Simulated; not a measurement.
Generalised stacking fault of ZrN (rock salt) on the {100} plane. The cell below holds the perfect crystal with the plane normal along z; tilting its third vector by the shift puts one fault into each cell, between planes 2.30 Å apart, at fixed cell height.

```xyz
6
Lattice="3.2493 0.0000 0.0000 0.0000 3.2493 0.0000 1.6247 1.6247 6.8928" Properties=species:S:1:pos:R:3 pbc="T T T"
N      1.3539     1.3539     5.7440
N      1.3539     1.3539     1.1488
N      2.9785     2.9785     3.4464
Zr     2.9785     2.9785     5.7440
Zr     2.9785     2.9785     1.1488
Zr     1.3539     1.3539     3.4464
```

In-plane vectors a = (3.249, 0.000) Å, b = (0.000, 3.249) Å, area 10.56 Å². The shift is s times the vector a (length 3.249 Å), so s = 1 restores the start. The shift is rigid: no atom relaxes. γ = [E(shift) − E(0)] / area.

The numbers are results of PBE (plane waves to 420 eV, PAW, scalar-relativistic), not measurements. k mesh 12×12×12 (Γ-centred), Fermi-Dirac smearing 0.05 eV. E is the zero-smearing estimate. Stress and pressure are positive under compression. With partly filled bands, the k mesh leaves noise in γ, roughly 0.02 J/m² as judged from a few cases. Faults lie only 6.9 Å apart, and holding the cell height and the atoms raises γ above its relaxed value. The PAW data are the program's earlier set. ZrN is run without spin polarisation. ZrN was relaxed with its symmetry unable to fall. The zero of γ is zero shift.

| s | γ (meV/Å²) | σ normal to the fault (GPa) |
|---|---|---|
| 0.000 | 0 | 0.0 |
| 0.083 | 14 | 0.5 |
| 0.167 | 52 | 2.2 |
| 0.250 | 108 | 5.0 |
| 0.333 | 170 | 8.3 |
| 0.417 | 220 | 11.0 |
| 0.500 | 239 | 12.1 |
| 0.583 | 220 | 11.0 |
| 0.667 | 170 | 8.3 |
| 0.750 | 108 | 5.0 |
| 0.833 | 52 | 2.2 |
| 0.917 | 14 | 0.5 |

Derived quantities:

```
Item                                                                             Value
------------------------------------------------------------  ------------------------
Highest computed γ on the line                                               3.83 J/m²
Position of the highest point                                                s = 0.500
Local minima between the ends                                 no computed point is one
Steepest slope dγ/d(shift) before the first maximum (spline)                    37 GPa
```

The 12 points together took around 18 core-minutes (rough).

(The slope of γ gives the shear force per area between the displaced halves; near zero shift its curvature is an elastic stiffness.)
